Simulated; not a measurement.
## ¹⁷O NMR of the central transition in NaC2NO3

Cell: a computed structure from the Materials Project (it need not be an observed phase), taken as it stands.

Space group P2_1/c (No. 14); a = 3.5879, b = 5.3987, c = 21.6158 Å, β = 96.30°.

```
site  Wyckoff  site symmetry       x       y       z
  Na       4e              1  0.3091  0.7010  0.7977
  C5       4e              1  0.7608  0.5029  0.5764
  C9       4e              1  0.1138  0.7093  0.6607
   N       4e              1  0.9160  0.6882  0.5992
 O17       4e              1  0.5981  0.3326  0.5524
 O21       4e              1  0.1862  0.9256  0.6800
 O25       4e              1  0.1937  0.5096  0.6905
```

One atom of each set is listed.

All values are calculated (DFT, PBE, plane waves and PAW, scalar-relativistic, 420 eV cutoff, Γ-centred 6×4×1 k-points, Fermi–Dirac smearing 0.02 eV), not measured.

¹⁷O has I = 5/2 and Q = -25.58 mb (Pyykkö 2018); at 23.5 T its Larmor frequency is ν₀ = 135.7 MHz. Only the quadrupole interaction is simulated: positions count from each site's isotropic chemical shift, and J coupling is left out, as are shift anisotropy and dipolar coupling, which fast spinning averages.

Question: What does the ¹⁷O spectrum (fast magic-angle spinning) show for each site?

Answer: 

```json
{"site": "O17", "first shell": "1 C at 1.18 Å; also 1 Na at 3.30 Å", "C_Q (MHz)": "-3.64", "η": "0.66", "P_Q (MHz)": "3.89", "δ_QIS (ppm)": "-4.94", "breadth (kHz)": "1.55"}
{"site": "O21", "first shell": "1 C at 1.26 Å; also 3 Na at 2.35–2.81 Å", "C_Q (MHz)": "8.33", "η": "0.61", "P_Q (MHz)": "8.83", "δ_QIS (ppm)": "-25.4", "breadth (kHz)": "7.98"}
{"site": "O25", "first shell": "1 C at 1.27 Å; also 3 Na at 2.43–2.53 Å", "C_Q (MHz)": "7.98", "η": "0.78", "P_Q (MHz)": "8.75", "δ_QIS (ppm)": "-24.9", "breadth (kHz)": "7.70"}
```

δ_QIS = −(ν_Q²/30ν₀²)[I(I+1) − 3/4](1 + η²/3) × 10⁶ ppm with ν_Q = 3|C_Q|/[2I(2I−1)]; it falls as 1/B₀² in ppm, and the breadth as 1/B₀ in kHz.

At O17 V_zz points along its bond to C (within 3°).

The largest force is 0.6 eV/Å, so the atoms aren't at the calculated equilibrium and relaxing them would move these values.

The run took 57 s of wall time (56 s of CPU time) and 0.83 GiB at its peak, on 1 thread of Arm Neoverse V2 (aarch64; 8 cores open to the job, memory cap 2.5 GiB, no GPU), a shared host with a load of 0.8 a core.
